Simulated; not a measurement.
The relaxed structure here is a generated cell of GaSb: the first start was made by placing the elements on the sites of a structure type, and the end was not matched to a known phase here, so it may be hypothetical. Known forms of GaSb include space group No. 216.

The end point of a relaxation of GaSb. Space group Fm-3m (No. 225), rock salt type. All values below come from r2SCAN (plane waves to 500 eV, PAW, scalar-relativistic).

Space group Fm-3m (No. 225); a = 5.7412 Å, b = 5.7412 Å, c = 5.7412 Å, α = 90.00°, β = 90.00°, γ = 90.00°

```json
[
 {"atom": "Ga", "site": "4a", "symmetry": "m-3m", "x": "0.0000", "y": "0.0000", "z": "0.0000"},
 {"atom": "Sb", "site": "4b", "symmetry": "m-3m", "x": "0.5000", "y": "0.5000", "z": "0.5000"}
]
```
(The calculation used a cell of 2 atoms; values per cell refer to that cell.)

- Volume per atom: 23.66 Å³
- Band gap: no gap (metallic)
- Density of states at the Fermi level: about 0.60 states/eV/atom (0.05 eV Fermi–Dirac broadening, 14×14×14 k-mesh)
- Shortest distances: Ga–Sb 2.87 Å
- k-mesh: 14×14×14

Band energies at high-symmetry points (eV from the Fermi level; labels of this space group; no spin-orbit coupling), from −5 eV up to 2.9 eV:

| point | energies |
|---|---|
| Γ | 0.08 0.08 0.08 0.36 |
| X | -3.97 -2.59 -2.59 |
| U | -4.84 -1.90 -0.64 |
| K | -4.84 -1.90 -0.64 |
| L | 0.46 0.46 2.29 2.29 |
| W | -4.32 -4.32 2.33 |

No spin polarisation in the result.

The run could not lose the symmetry of its start: the end is stationary, and may be a saddle point rather than a minimum.
